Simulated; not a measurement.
Input:

Na₂CO₃:
```
CELL_PARAMETERS angstrom
      5.27554     0.00000     0.00000
     -2.63777     4.56875     0.00000
      0.00000     0.00000     6.35363
ATOMIC_POSITIONS crystal
  Na 0.33333 0.66667 0.25000
  Na 0.66667 0.33333 0.75000
  Na 0.00000 0.00000 0.50000
  Na 0.00000 0.00000 0.00000
  C  0.66667 0.33333 0.25000
  C  0.33333 0.66667 0.75000
  O  0.80855 0.61710 0.25000
  O  0.19145 0.38290 0.75000
  O  0.19145 0.80855 0.75000
  O  0.80855 0.19145 0.25000
  O  0.38290 0.19145 0.25000
  O  0.61710 0.80855 0.75000
```

This is the PBE-relaxed structure.

Q: All from plane-wave PAW PBE, unless another level is named. Predict the hole effective mass.

A: 1.5, 1.5, 16 mₑ (principal values).

Q: Next, the electron effective mass?

A: 0.61 mₑ (isotropic).

Q: Next, the weight of the conduction-edge state by species (Voronoi cells)?

A: Na 47 %, O 42 %, C 11 %.

Space group P6_3/mmc. The workflow started from a Materials Project entry (that database holds measured and hypothetical structures alike); the Crystallography Open Database copy checked does not list it. COD files the formula under space group No. 12, so this cell is another polymorph or a model. Its standing as an ambient phase is unchecked. The cell was relaxed with PBE under the symmetry of its start; its stability against distortions is not shown here.

Potentials: the later of the program's two PAW sets.

Edges and masses are those of Kohn–Sham bands, whose gap is no quasiparticle gap.
